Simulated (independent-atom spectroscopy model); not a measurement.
Model calculation of the refractive index n = 1 − δ + i β from Henke atomic scattering factors, independent atoms; the tables cover 30 eV to 30 keV.

The intended calculation: K₄Zr₆CBr₁₈, density 3.979 g/cm³, photon energy 2984.3 eV.

Problem. This was typed. What does the program do?

```yaml
formula: K4Zr6CBr18
density: 3.979   # g/cm3
photon_energy: 12   # eV
```

Solution. It refuses the input: photon energy outside the tables. The typed 12 eV is below 30 eV. The sound input gives δ = 7.946e-05 and β = 1.750e-05.
